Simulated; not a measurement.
# Be₂TeOs₂, settings compared

Input:

```yaml
crystal:
  lattice:
    - [1.719448, 2.978166, 0.0]
    - [-1.719448, 2.978166, 0.0]
    - [0.0, 0.0, 5.920585]
  atoms:
    - { symbol: Te, position: [0.0, 0.0, 0.0] }
    - { symbol: Os, position: [0.33333, 0.33334, 0.2759] }
    - { symbol: Os, position: [0.66667, 0.66666, 0.7241] }
    - { symbol: Be, position: [0.33333, 0.33334, 0.622] }
    - { symbol: Be, position: [0.66667, 0.66666, 0.378] }
  symmetry: { tolerance: 0.0003 }
kpoints:
  mp_grid: { grid: [6, 6, 3], shift: [0, 0, 0] }
magnetization:
  spin_polarized: false
scf:
  occupations: { method: fermi_dirac }
hamiltonian:
  pseudopotentials: { kind: paw }
  xc: r2scan
basis:
  ecutwfc: 500
output:
  forces: true
  stress: true
  eigenvalues: true
```

Run with:

```bash
dft run input.yaml --threads 1 --pin off --max-ram 2560MiB --backend cpu --events-out ev --progress --plain --runs-dir out
```

Origin of the cell: a known structure type with other elements, at an estimated volume, so it need not be a known compound.

The smearing width isn't typed, so it takes its default of 0.1 eV.

Output of this run (shortened):

```
Warning: the atoms were moved onto the symmetric positions of the space group found under crystal.symmetry.tolerance 3.0e-4 (fractional; no operation is sought that the atoms, as they stand i […]
Pseudopotentials: kind: paw
Pseudopotential: Te, paw, valence charge 16, recommended cutoff 500 eV (meta_gga), Te.paw
Pseudopotential: Os, paw, valence charge 16, recommended cutoff 500 eV (meta_gga), Os.paw
Pseudopotential: Be, paw, valence charge 2, recommended cutoff 500 eV (meta_gga), Be.paw
Functional definition: r2SCAN
  exchange = r2scan_x(k0 = k0, k1 = k1, a1 = a1)
  correlation = r2scan_c
Crystal: 5 atoms, lattice volume = 60.636 Å³
Basis set: ecut = 500 eV, 1569 PW (Γ), exchange–correlation on 108×108×180 points (64 copies of the dense FFT grid, shifted against one another)
Bands: 32, of which v1, the nominal top of the filled ones, is band 26 counted from 1 (25 counted from 0)
[… 12 lines left out …]
Initial density: superposition of atomic densities (neutral atoms: chi_scale 0, normalization atom), corrected by the library's trained network
Functional: x = r2scan, c = r2scan; τ floored in thin density (d = 2e-4 eV/Å³)
SCF iter   1: F=—  HF=-29969.970560 eV  Δρ=1.88e-2  dr2=2.83e-1  dr2_τ=2.81e-1
SCF iter   2: F=—  HF=-29970.105534 eV  Δρ=7.44e-3  dr2=3.58e-2  dr2_τ=9.42e-3  defer=6
SCF iter   3: F=—  HF=-29970.108084 eV  Δρ=2.72e-3  dr2=5.54e-3  dr2_τ=2.04e-4  defer=6
SCF iter   4: F=—  HF=-29970.108670 eV  Δρ=6.29e-4  dr2=4.44e-4  dr2_τ=1.12e-5  defer=6
SCF iter   5: F=—  HF=-29970.108717 eV  Δρ=1.65e-4  dr2=1.92e-5  dr2_τ=1.91e-6  defer=6
SCF iter   6: F=—  HF=-29970.108716 eV  Δρ=4.92e-5  dr2=1.23e-6  dr2_τ=4.73e-8  defer=6
SCF iter   7: F=-29970.108716 eV  HF=-29970.108716 eV  Δρ=1.06e-5  dr2=9.67e-8  dr2_τ=2.74e-9
SCF 1 converged in 7 iterations: F = -29970.108716 eV  dr2 = 9.67e-8
SCF converged after 7 iterations
Free energy (F): -29970.108716 eV
Harris-Foulkes:  -29970.108716 eV  (|F-HF|=3.12e-8)
Internal energy: -29970.017542 eV  (E = F + TS)
E sigma→0 (E₀):  -29970.063129 eV
Entropy (-TS):   -0.091174 eV (-18.235 meV/atom)
Fermi energy:    19.351673 eV
--- Per-component energies (eV) ---
  E_band       = -403.219278
  E_kinetic    = 1388.397154
  E_local      = -3162.268659  (includes V_loc(G=0)·N_el)
  E_nonlocal   = -293.894039
  E_hartree    = 1628.114091
  E_xc         = -669.062653
  E_vxc        = -800.431120  (∫ρ·V_xc dr)
  E_paw        = -22894.363373  (= ΣΔE_a)
  E_vpaw       = -838.409180  (= ΣTr[D̂ρ^β])
  E_aug_tail   = -0.000364  (compensation charges beyond the density's cutoff)
  E_vtau       = 47.148547  (kinetic-family band-sum trace: ∫τ·v_τ [+ j·A + Jᵃ·Aᵃ] dr)
  E_ewald      = -5966.430474
  E_core_change = -0.509224  (= ΣΔE_core)
  E_smearing   = -0.091174  (= −TS)
  Σ components = -29970.108716   (vs F -29970.108716, Δ=0.00e0)
--- Forces (eV/Å), atoms counted from 1 ---
  atom   1  Te     0.000000    -0.000000     0.000000
  atom   2  Os     0.000000     0.000000     0.264954
  atom   3  Os    -0.000000     0.000000    -0.264954
  atom   4  Be    -0.000000     0.000000     0.458061
  atom   5  Be    -0.000000    -0.000000    -0.458061
  max |Σ_I F_I| component: 9.40e-18 eV/Å
--- Stress (GPa, compression-positive) ---
       56.324241       0.000000       0.000000
        0.000000      56.324241      -0.000000
        0.000000      -0.000000      54.354689
  P = ⅓ Tr σ = 55.6677 GPa (556.677 kbar)
```

The same input was run again with these changes:

1. `hamiltonian.dispersion` default → d4
2. `scf.occupations.method` fermi_dirac → methfessel_paxton; `scf.occupations.width` default → 0.005
3. `hamiltonian.hubbard` default → { sites: [{ species: Os, l: d, u_eff: 5.0 }], double_counting: fll }
4. `basis.ecutrho_ratio` default → 2; `scf.max_iter` default → 100

```tsv
run	end	SCF iterations	P (GPa)	max force component (eV/Å)	moment (μB)	ΔE(σ→0) (meV/atom)
base	converged	7	55.67	0.458	–	0
1	converged	7	53.75	0.460	–	–
2	converged	7	55.40	0.506	–	-0.61
3	converged	10	49.90	0.987	–	–
4	converged	7	55.66	0.458	–	0.03
```

Energies are compared only where functional, datasets, charge and starting cell are the same.

Caveats of the base run: no moments, though an odd count or open d shells may carry them; no spin-orbit coupling, though heavy elements are present; the given cell is far from equilibrium, with atoms too close or a volume far off; the k mesh is coarse if the cell is a metal.


The base run took 4.5 s of wall time on 1 CPU thread(s) of a shared host, from the program's own first density.
